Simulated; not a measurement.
V₂O₃ (corundum)

```xyz
10
Lattice="2.4866 1.4357 4.6698 -2.4866 1.4357 4.6698 0.0000 -2.8713 4.6698" Properties=species:S:1:pos:R:3 pbc="T T T"
V      0.0000     0.0000    11.8719
V      0.0000     0.0000     9.1423
V      0.0000     0.0000     2.1376
V      0.0000     0.0000     4.8671
O     -0.9363    -1.4357     5.8373
O      1.7115    -0.0930     5.8373
O     -0.7752     1.5287     5.8373
O      0.9363     1.4357     8.1722
O     -1.7115     0.0930     8.1722
O      0.7752    -1.5287     8.1722
```

E(V) scan at fixed shape, V₀ the volume above. The atoms relax within the cell's symmetry.

Method: r2SCAN (plane waves to 500 eV, PAW, scalar-relativistic). k mesh 11×11×11 (Γ-centred), Fermi-Dirac smearing 0.05 eV. The energy includes the smearing's −TS. Compression counts positive. With the shape held, the modulus is that of even scaling; a crystal free to change shape is softer. At this level the bands of V2O3 touch or barely overlap. Relaxed V2O3 ends ferromagnetic. V2O3 is run spin-polarised and with no Hubbard U. V2O3 was relaxed with its symmetry unable to fall. Other magnetic orders were not checked, so this need not be the ground state. The zero of ΔE is the relaxed starting cell. The last digit holds for this mesh only.

```tsv
V (Å³/atom)	ΔE (meV/atom)
9.402	29.1
9.522	withheld
9.643	10.0
9.763	4.4
9.883	1.1
10.003	0.0
10.123	1.0
10.243	4.0
10.363	8.8
10.483	15.4
10.603	23.5
```

Problem. Fit a third-order Birch-Murnaghan form (E₀, V₀, B₀, B₀′ free) to the given rows and predict ΔE at V = 9.522.

Solution. Least squares on the 10 given rows: ΔE = E₀ + (9V₀B₀/16)·y²·[2 + (B₀′ − 4)y], y = (V₀/V)^(2/3) − 1, with V₀ = 10.003 Å³/atom, B₀ = 231.7 GPa (160.2 GPa = 1 eV/Å³; the term in eV is multiplied by 1000), B₀′ = 4.15, E₀ = 0.01 meV/atom; root-mean-square residual 0.03 meV/atom. At 9.522 the fit gives 18.2 meV/atom; the calculation gives 18.2 meV/atom, the same to the digits shown. For the pressure the fit gives 12.6 GPa against the computed 12.7 GPa.

(A scan under strain: stresses follow from slopes of the energy per volume, elastic moduli from its curvatures.)
